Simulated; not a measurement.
Al3GaAs4 in space group P-4m2 (No. 115; Pearson symbol tP8) at seven volumes, PBE (plane waves, PAW), shape and atoms relaxed at each. One row is withheld.

| V (Å³/atom) | P (GPa) | gap on the k-mesh (eV) |
|---|---|---|
| 21.429 | 7.61 | 1.35 |
| 22.136 | 4.66 | 1.41 |
| 22.842 | ? | ? |
| 23.549 | 0.00 | 1.27 |
| 24.255 | -1.82 | 1.07 |
| 24.962 | -3.36 | 0.88 |
| 25.668 | -4.66 | 0.69 |

Fit the shown pressures and predict the withheld one.

P = (3/2)B₀(x^(7/2) − x^(5/2))[1 + (3/4)(B′ − 4)(x − 1)] with x = (V₀/V)^(2/3). Least squares on the six rows gives V₀ = 23.549 Å³/atom, B₀ = 65.5 GPa, B′ = 4.42. At V = 22.842, x = 1.0205 and P = 2.14 GPa. The run itself gave 2.14 GPa.

Do the same for the gap.

A parabola in y = ln(V/V₀) gives E_g = 1.25 + (-4.1)y + (-30)y² eV; at y = -0.0305 that is 1.34 eV. The run gave 1.46 eV, so one smooth curve does not hold; the edges may move to other bands or points.

The start of the workflow was typed in or built on a structure type; neither database checked (COD, Materials Project) lists it. Whether it is the stable phase at ambient conditions was not checked. The cell was relaxed with PBE under the symmetry of its start; its stability against distortions is not shown here. Spin–orbit coupling is left out wherever it is not named.

Potentials: the earlier of the program's two PAW sets.
